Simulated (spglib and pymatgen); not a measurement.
Li: one structure

```
CELL_PARAMETERS angstrom
      0.00000     2.16683     2.16683
      2.16683     0.00000     2.16683
      2.16683     2.16683     0.00000
ATOMIC_POSITIONS crystal
  Li 0.00000 0.00000 0.00000
```

Problem. Give the reciprocal lattice vectors (with 2π) and the volume of the Brillouin zone.

Solution. rows in 1/Å:
```
-1.4499   1.4499   1.4499
 1.4499  -1.4499   1.4499
 1.4499   1.4499  -1.4499
```

Zone volume 12.19 Å⁻³.

Problem. Reduce the Γ-centred 13×13×13 Monkhorst–Pack mesh by symmetry and time reversal: how many points are left?

Solution. 84 of 2197.

The structure is the DFT-relaxed one (GGA, GGA+U or r2SCAN) of Materials Project entry mp-51. Worked out with spglib and pymatgen to 0.01 Å.
